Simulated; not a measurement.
Consider the following.

ZnO:
```
CELL_PARAMETERS angstrom
      0.00000     2.13239     2.13239
      2.13239     0.00000     2.13239
      2.13239     2.13239     0.00000
ATOMIC_POSITIONS crystal
  O  0.00000 0.00000 0.00000
  Zn 0.50000 0.50000 0.50000
```

This is the PBEsol-relaxed structure.

Task: All from plane-wave PAW PBEsol, unless another level is named. Predict the formation energy from the elements (no fitted shifts).

Result: -1.33 eV/atom.

Task: Give the smallest direct gap on the standard path.

Result: 2.30 eV.

Task: And the band gap?

Result: 0.88 eV (indirect).

Task: Predict the electron effective mass.

Result: 0.18 mₑ (isotropic).

Task: Next, the weight of the valence-edge state by species (Voronoi cells)?

Result: O 71 %, Zn 29 %.

Space group Fm-3m (rock salt). This is a known high-pressure phase of the composition, computed here at zero pressure and temperature. The PBEsol relaxation kept the symmetry of its start; phonons on a q-mesh show no instability. The volume moved by 16 % from the start of the relaxation. The references are the lowest solids computed at this level, not always the standard phases (solids in place of the gases).

Potentials: the later of the program's two PAW sets.
